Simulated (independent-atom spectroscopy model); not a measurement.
Microprobe k-ratios of Pd₄S

Material: Pd₄S, density 10.164 g/cm³ (from a DFT-relaxed cell). k-ratios are calculated against notional pure-element standards by Monte Carlo with 8000 tracks; absorption is included, secondary fluorescence is not, and H to Be give no line.

Beam 15 keV at normal incidence, take-off angle 40°.

| line | mass share (%) | k-ratio | k / mass fraction | escaping fraction | mean depth (nm) |
| --- | --- | --- | --- | --- | --- |
| Pd Lα | 93.0 | 0.903 | 0.97 | 0.86 | 160 |
| S Kα | 7.0 | 0.0741 | 1.06 | 0.81 | 170 |

Run: 0.45 s of CPU time on 1 thread of Intel(R) Xeon(R) Processor @ 2.60GHz (shared host), peak memory 0.87 GiB. The time includes the standards where they had not yet been cached.
